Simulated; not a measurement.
A starting guess for Re:

```xyz
8
Lattice="2.7610 0.0000 0.0000 -1.3805 2.3911 0.0000 0.0000 0.0000 17.8240" Properties=species:S:1:pos:R:3 pbc="T T T"
Re     0.0000     0.0000    11.1400
Re     0.0000     1.5941    13.3680
Re     0.0000     0.0000    15.5960
Re     0.0000     1.5941     0.0000
Re     0.0000     0.0000     2.2280
Re     0.0000     1.5941     4.4560
Re     0.0000     0.0000     6.6840
Re     1.3805     0.7970     8.9120
```

Task: What pressure and largest force component does PBE (plane waves, PAW) find here?

Result: 6.2 GPa and 0.08 eV/Å.

Task: Cell and atoms are relaxed under the start's symmetry. What changes?

Result: The volume grows by 1.7 % and the energy changes by -5 meV/atom; space group P-6m2. Structure at the end of this first relaxation, on a coarse k-mesh:
```xyz
8
Lattice="2.7750 0.0000 0.0000 -1.3875 2.4032 0.0000 0.0000 0.0000 17.9371" Properties=species:S:1:pos:R:3 pbc="T T T"
Re     0.0000     0.0000    11.2123
Re     0.0000     1.6021    13.4479
Re     0.0000     0.0000    15.6940
Re     0.0000     1.6021     0.0000
Re     0.0000     0.0000     2.2430
Re     0.0000     1.6021     4.4892
Re     0.0000     0.0000     6.7247
Re     1.3875     0.8011     8.9685
```

The start of the workflow was typed in or built on a structure type; neither database checked (COD, Materials Project) lists it. It is not the phase usual at ambient conditions (space group No. 194). The PBE relaxation kept the symmetry of its start; its stability against distortions is not shown here. The run is not spin-polarised. Spin–orbit coupling is left out wherever it is not named.

Potentials: the earlier of the program's two PAW sets.
